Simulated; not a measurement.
B6As:
```yaml
crystal:
  lattice:
    - [3.06561, 1.76993, 3.96458]
    - [-3.06561, 1.76993, 3.96458]
    - [0.00000, -3.53986, 3.96458]
  atoms:
    - { symbol: B, position: [0.01509, 0.01509, 0.32495] }
    - { symbol: B, position: [0.98491, 0.98491, 0.67505] }
    - { symbol: B, position: [0.32495, 0.01509, 0.01509] }
    - { symbol: B, position: [0.67505, 0.98491, 0.98491] }
    - { symbol: B, position: [0.01509, 0.32495, 0.01509] }
    - { symbol: B, position: [0.98491, 0.67505, 0.98491] }
    - { symbol: B, position: [0.82171, 0.27279, 0.82171] }
    - { symbol: B, position: [0.17829, 0.72721, 0.17829] }
    - { symbol: B, position: [0.82171, 0.82171, 0.27279] }
    - { symbol: B, position: [0.17829, 0.17829, 0.72721] }
    - { symbol: B, position: [0.27279, 0.82171, 0.82171] }
    - { symbol: B, position: [0.72721, 0.17829, 0.17829] }
    - { symbol: As, position: [0.60034, 0.60034, 0.60034] }
    - { symbol: As, position: [0.39966, 0.39966, 0.39966] }
```

Relaxed with r²SCAN. Special points in fractions of this cell's reciprocal vectors: Γ (0.000, 0.000, 0.000); T (0.500, 0.500, 0.500); H2 (0.700, 0.300, 0.500); H0 (0.500, -0.300, 0.300); L (0.500, 0.000, 0.000); S0 (0.400, -0.400, 0.000); S2 (0.600, 0.000, 0.400); F (0.500, 0.000, 0.500).

Question: List the band energies nearest the valence-band maximum at these points for r²SCAN (plane waves, PAW).

Answer: In eV from the valence-band maximum; about four levels below and three above (degenerate sets whole), none deeper than 8.9 eV; points with the same levels are listed once.

```tsv
k	below	above
Γ	-0.22 -0.22 -0.08 -0.08	4.80 5.09 5.09
T	-0.86 -0.86 -0.83 -0.83 0.00	2.97 3.96 4.04
H2	-1.37 -1.29 -1.27 -0.75	4.06 4.26 4.82
L	-1.42 -1.41 -1.17 -0.11	2.88 4.49 4.96
S0	-1.46 -1.35 -0.92 -0.27	3.75 4.22 5.11
F	-1.65 -1.04 -0.73 -0.29	3.69 4.76 5.08
```

Space group R-3m. The first step of the workflow began from a Materials Project structure, measured or hypothetical; the Crystallography Open Database copy checked does not list it. Whether it is the stable phase at ambient conditions was not checked. The cell was relaxed with r²SCAN under the symmetry of its start; its stability against distortions is not shown here. Spin–orbit coupling is left out wherever it is not named.

Potentials: the earlier of the program's two PAW sets. The files were generated under PBE; for other functionals the program regenerates the frozen cores, and for LDA and PBEsol the local potential too.
